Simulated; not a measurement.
## Property card for two-dimensional Pt

Pt:
```
Pt
1.0
    2.50185     0.00000     0.00000
    0.00000     2.50185     0.00000
    0.00000     0.00000    26.00000
Pt
1
Cartesian
  0.00000   0.00000  13.00000
```
The run is spin-polarised; directions of the spins, atom by atom: ↑.
The layer is periodic in x and y and isolated along z.

Method: the unnamed program at the r²SCAN+D4 level (PAW). Lattice and atoms are relaxed at this level; other levels are named.

Structure:

| Item | Value |
|---|---|
| In-plane lattice | a = 2.502 Å |
| Distance between the outermost nuclei | 0.00 Å |

Electronic structure:

| Item | Result |
|---|---|
| Electronic character | metallic |
| Work function | 6.29 eV |

Magnetism:

| Item | Result |
|---|---|
| Magnetic order | ferromagnetic |
| Net moment | 0.49 μB per atom |

Space group P4/mmm (flat square-type). The layer was typed in or built on a layer type; whether it exists free-standing was not checked. It is flat by the symmetry kept. Symmetry was held in the r²SCAN+D4 relaxation; its stability against distortions is not shown here. Magnetic state: ferromagnetic, the only order run, not a proven ground state. The cell computed holds one magnetic atom, so no antiferromagnetic order was within reach. The moment is sensitive to the settings: 0.49 μB is for a 24×24 k-mesh with 0.1 eV Gaussian smearing, while a 14×14 mesh with 0.05 eV gave 0.36 μB at nearly the same lattice constant. r²SCAN also tends to overstate magnetism in itinerant metals. Other orbital occupations within this spin state were not tried. The pairwise dispersion correction was not fitted to metals. Scalar-relativistic: spin–orbit coupling is off unless named, which matters more the heavier the elements.

Potentials: the later of the program's two PAW sets.
